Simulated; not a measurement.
**PaSb₂ (fluorite structure)**

Level of theory: DFT, PBEsol, scalar-relativistic, collinear spin; plane waves to 420 eV with PAW datasets, Γ-centred 8×8×8 mesh, 0.05 eV Gaussian smearing. The datasets are the program's generated set soft_2.

```cif
data_structure
_symmetry_space_group_name_H-M 'P 1'
_symmetry_Int_Tables_number 1
_cell_length_a 5.0566
_cell_length_b 5.0566
_cell_length_c 5.0566
_cell_angle_alpha 60.000
_cell_angle_beta 60.000
_cell_angle_gamma 60.000
_cell_volume 91.42
loop_
_atom_site_label
_atom_site_type_symbol
_atom_site_fract_x
_atom_site_fract_y
_atom_site_fract_z
_atom_site_occupancy
Pa1 Pa 0.00000 0.00000 0.00000 1
Sb1 Sb 0.25000 0.25000 0.25000 1
Sb2 Sb 0.75000 0.75000 0.75000 1
```

The cell came from substitution into a structure type; whether the compound takes it is for experiment to say.

Magnetic state: non-magnetic, site spin moments none.

The cell above was scaled in volume, its shape and atoms being fixed by the lattice's symmetry. Energies are counted from the cell above.

The cell is relaxed to zero pressure at this level.

```
V (Å³/atom)  ΔE (meV/atom)  P (GPa)
      29.26           11.4      3.1
      29.86            2.7      1.5
      30.47            0.0      0.0
      31.08            2.7     -1.3
      31.69           10.2     -2.6
```

(1) What do the points give for the equilibrium volume, the bulk modulus and its pressure derivative (third-order Birch–Murnaghan)?

Answer:

(1) V0 = 30.47 Å³/atom, B0 = 71 GPa, B0′ = 4.3.

B0·V0 = 70.7 GPa × 30.47 Å³ = 13.45 eV/atom sets the scale: near the minimum ΔE ≈ ½ B0 V0 x², with x = V/V0 − 1, and a pressure of 0.7 GPa squeezes the volume by about 1 %. At the ends of the curve: x = −4.0 % predicts 10.6 meV/atom and the run gives 11.4; x = +4.0 % predicts 10.9 meV/atom and the run gives 10.2. The curve is steeper than the parabola on the compressed side and flatter on the expanded side: the bulk modulus rises with pressure.

No spin–orbit coupling, a notable omission for heavy elements. The starting moments died out; a magnetic state reached from other starts isn't excluded. The run is a metal.

Cost: 5 of the runs behind this (inputs of 3 atoms) took 5 to 11 s of wall time each (median 5.1 s), on 4 threads of Arm Neoverse V1. Launch command: `dft run input.yaml --threads 4 --pin off --max-ram 4096MiB --backend cpu --events-out ev --progress --plain --runs-dir out`. The hosts were shared with other jobs. The program was a development build.
